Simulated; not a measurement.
In DFT-PBEsol with PAW potentials, Si$_{3}$Ge in the tetragonal phase (P-4m2; Si on 2g, Si on 1a, Ge on 1c) relaxes to a = 3.881 Å, c = 5.478 Å. Si on 2g has 4 nearest neighbours from 2.36 Å (tetrahedral); Si on 1a has 4 nearest neighbours from 2.36 Å (tetrahedral); Ge has 4 nearest neighbours from 2.39 Å (tetrahedral). Against the elements it lies at 0.011 eV/atom, with no fitted shifts.

It is gapped at this level: 0.25 eV (indirect). The valence maximum lies at Γ and the conduction minimum at M. The screened hybrid HSE06 puts the gap at 0.92 eV. Gap from PBEsol with spin–orbit coupling: 0.21 eV. The electron mass is 0.18, 0.40, 0.40 mₑ (principal values).

An equation-of-state fit gives a bulk modulus of 87.4 GPa. The relaxed-ion elastic constants in GPa are C11 = 175, C12 = 30.9, C13 = 57.7, C33 = 146, C44 = 71.2, C66 = 45.0. The elastic constants imply a Debye temperature near 521 K. Without the LO–TO term the highest mode at Γ lies at 487 cm⁻¹.

The start of the workflow was typed in or built on a structure type; neither database checked (COD, Materials Project) lists it. Whether it is the stable phase at ambient conditions was not checked. The PBEsol relaxation kept the symmetry of its start; of distortions, only those at the zone centre were tested. The references are the lowest solids computed at this level, not always the standard phases. Scalar-relativistic: spin–orbit coupling is off unless named, which matters more the heavier the elements.

Potentials: the earlier of the program's two PAW sets. The files were generated under PBE; for other functionals the program regenerates the frozen cores, and for LDA and PBEsol the local potential too.
